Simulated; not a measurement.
YB:
```xyz
4
Lattice="3.2917 0.0000 0.0000 -1.6459 2.8507 0.0000 0.0000 0.0000 34.0000" Properties=species:S:1:pos:R:3 pbc="T T F"
B      0.0000     1.9005    17.0000
B      1.6459     0.9502    17.0000
Y      0.0000     0.0000    18.8790
Y      0.0000     0.0000    15.1210
```
The layer is periodic in x and y and isolated along z.

Relaxed with PBE. Special points in fractions of this cell's reciprocal vectors: Γ (0.000, 0.000, 0.000); M (0.500, 0.000, 0.000); K (0.333, 0.333, 0.000).

Problem. List the band energies nearest the Fermi level at these points for PBE (plane waves, PAW).

Solution. In eV from the Fermi level; about four levels below and three above (degenerate sets whole), none deeper than 8.9 eV; points with the same levels are listed once.

```json
[
 {"k": "Γ", "below": "-0.97 -0.97 -0.46 -0.03", "above": "1.39 2.18 2.18"},
 {"k": "M", "below": "-2.76 -2.27 -2.19 -1.01", "above": "0.91 1.21 2.51"},
 {"k": "K", "below": "-7.12 -7.12 -4.69 -1.46 -1.46", "above": "0.68 0.68 0.87 0.87"}
]
```

Space group P6/mmm (hexagonal MBene M2B2-type). The layer was typed in or built on a layer type; whether it exists free-standing was not checked. The cell was relaxed with PBE under the symmetry of its start; whether a distortion lowers the energy is not shown. The run is not spin-polarised. Scalar-relativistic: spin–orbit coupling is off unless named, which matters more the heavier the elements.

Potentials: the later of the program's two PAW sets.
